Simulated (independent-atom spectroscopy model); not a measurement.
Peak areas are calculated for a homogeneous solid (computed cross sections, dipole angular factors, TPP-2M paths, tabulated binding energies of the elements, no chemical shifts). The TPP-2M gap parameter is set to 0, which shortens the paths if the solid is an insulator. Listed are full shells bound by more than 14 eV, with kinetic energy above 150 eV and area above 1 % of the strongest (a doublet is listed only if both partners pass the cuts on binding and kinetic energy, and then whole if its stronger partner passes 1 %); Auger lines and the 2s levels of N, O and F are left out, and shallow levels are bands in real solids. Conditions: photon energy 1253.6 eV, 90° between source and analyser; density 12.401 g/cm³.

Question: Every element of the compound shows at least one peak. Which elements are present, and in what ratio?

```csv
binding energy (eV),relative intensity
14.2,64.8
15.9,51.0
29.9,9.1
38.0,4.1
64.2,4.6
66.2,21.2
68.0,10.9
110.8,12.4
211.5,100.0
220.0,67.0
380.7,48.0
438.2,18.3
538.0,16.2
852.7,97.3
870.0,48.5
1008.6,25.2
```

In this model the signal per atom, relative to the largest, is 1.00 for the peak at 211.5, 0.973 for the peak at 852.7.

Answer: HfNi. Assignments: 14.2 Hf 4f7/2, 15.9 Hf 4f5/2, 29.9 Hf 5p3/2, 38.0 Hf 5p1/2, 64.2 Hf 5s, 66.2 Ni 3p3/2, 68.0 Ni 3p1/2, 110.8 Ni 3s, 211.5 Hf 4d5/2, 220.0 Hf 4d3/2, 380.7 Hf 4p3/2, 438.2 Hf 4p1/2, 538.0 Hf 4s, 852.7 Ni 2p3/2, 870.0 Ni 2p1/2, 1008.6 Ni 2s. Intensity over signal per atom gives Hf 100.0/1.00 ≈ 100, Ni 97.3/0.973 ≈ 100, in the ratio 1 : 1.
